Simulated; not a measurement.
# How far is this Al₇Cu from the hull?

All numbers below come from DFT PBE, scalar-relativistic, plane waves, PAW. All cells share a 420 eV cutoff and Γ-centred k meshes spaced at most about 0.3 Å⁻¹ (about 0.25 or finer for metals, 2π included). No spin polarisation.

Formation energies are uncorrected and refer to the elements' standard structures at the same level.

All energies are static (0 K, no zero-point motion).

The competitors are the elements and 6 reference phases of this chemical system (from databases or known types: Al2Cu, Al3Cu, Al3Cu2, Al4Cu9, AlCu, AlCu3), relaxed at the same level; other known phases may be missing.

The candidate was reached from: Si7Ge type (P-43m).

```cif
data_structure
_symmetry_space_group_name_H-M 'P-43m'
_symmetry_Int_Tables_number 215
_cell_length_a 5.9121
_cell_length_b 5.9121
_cell_length_c 5.9121
_cell_angle_alpha 90.000
_cell_angle_beta 90.000
_cell_angle_gamma 90.000
_cell_volume 206.65
loop_
_atom_site_label
_atom_site_type_symbol
_atom_site_symmetry_multiplicity
_atom_site_Wyckoff_symbol
_atom_site_fract_x
_atom_site_fract_y
_atom_site_fract_z
_atom_site_occupancy
Al1 Al 4 e 0.22933 0.22933 0.22933 1
Al2 Al 3 c 0.00000 0.50000 0.50000 1
Cu1 Cu 1 a 0.00000 0.00000 0.00000 1
```

**Question.** Is it stable, and against what?

**Answer.** Not stable. Its formation energy is 0.710 eV/atom. The lowest competing mixture at this composition is this:

```
phase      space group             source  share of atoms  ΔE_f (eV/atom)
   Al                -            element          0.6250           0.000
Al2Cu  Fm-3m (No. 225)  Materials Project          0.3750          -0.185
```

The mixture lies at -0.069 eV/atom, and the candidate lies 0.78 eV/atom above it. The candidate matches no cell in the subsets of the Crystallography Open Database and the Materials Project at hand. A phase this far over the hull is unlikely to be made.
